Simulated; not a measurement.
# PaHg in the CsCl-type structure

Level of theory: DFT, PBE+U (U_eff = 3 eV on Pa 5f), scalar-relativistic, collinear spin; plane waves to 420 eV with PAW datasets, Γ-centred 8×8×8 mesh, 0.05 eV Gaussian smearing; PAW files: the program's generated set soft_2.

```xyz
2
Lattice="3.7949 0.0000 0.0000 0.0000 3.7949 0.0000 0.0000 0.0000 3.7949" Properties=species:S:1:pos:R:3 pbc="T T T"
Pa    0.0000    0.0000    0.0000
Hg    1.8974    1.8974    1.8974
```

The start was a prototype's sites filled with these elements, not a measured cell.

Magnetic state: ferromagnetic, site spin moments Pa 1.02 μB.

The cell is relaxed to zero pressure at this level.

The cell has space group Pm-3m (read at 0.01 Å). In it the stress is 0.00, 0.00, 0.00, 0.17, 0.17, -0.17 GPa, so the shape isn't fully relaxed, and the largest force component 0.000 eV/Å. Each change below starts from this cell, without further relaxation. Stress is in GPa, positive in compression, in the order xx, yy, zz, yz, xz, xy; energies are counted from the cell above and are free energies with the smearing's entropy, which match forces and stress in a metal.

Question: What happens when atom 1 (Pa) is moved by 0.05 Å along x?

Answer: The energy changes by 2.5 meV per cell, and the force on it along the shift is -0.101 eV/Å (−F/u = 2.03 eV/Å²). Stress: 0.04, 0.05, 0.05, 0.17, 0.17, -0.17.
| atom | Fx (eV/Å) | Fy | Fz |
| --- | --- | --- | --- |
| Pa1 | -0.101 | 0.003 | -0.003 |
| Hg2 | 0.101 | -0.003 | 0.003 |
In a harmonic crystal the energy would rise by −½F·u = ½ × 2.03 × 0.05² eV = 2.5 meV, which matches.

Question: A single strain component, atoms carried along, gave the stress -1.51, -1.50, -1.50, 0.16, 0.16, -0.16. Which component, and about how large?

Answer: An engineering strain of 2 % in xx; the energy changes by 5.2 meV per cell.

Question: All atoms and the cell are disturbed at random:
```xyz
2
Lattice="3.8241 -0.0001 -0.0006 -0.0001 3.7891 -0.0204 -0.0006 -0.0204 3.7972" Properties=species:S:1:pos:R:3 pbc="T T T"
Pa   -0.1054    0.0360   -0.0101
Hg    2.0171    1.8483    1.8981
```
Give the energy change, the stress and the forces.

Answer: 56.0 meV per cell; stress 0.03, 0.48, 0.51, 0.44, 0.26, -0.64 GPa. Spin moments: Pa 0.99 μB.
```
atom  Fx (eV/Å)      Fy      Fz
 Pa1      0.495  -0.173   0.041
 Hg2     -0.495   0.173  -0.041
```

With a Hubbard U or exact exchange the result depends on the state in which the open shell ends, and a lower one can't be excluded. These numbers lack spin–orbit coupling. The order of the orbitals lowers the symmetry, along an axis that is one of several equivalent ones. Site moments are of spin, integrated over atomic spheres. A U this large suits insulating oxides and halides; in metallic or weakly ionic compounds it tends to overlocalise the f shell and to swell the cell, often by several per cent. Moments, order and f weight that it makes in a metal aren't predictions. The moments were started parallel, and the real magnetic order may be another.

Time and hardware: 4 timed runs behind this (inputs of 2 atoms) took 21 s to 1.9 min of wall time each, on 2 threads (processor not recorded). The program was a development build.
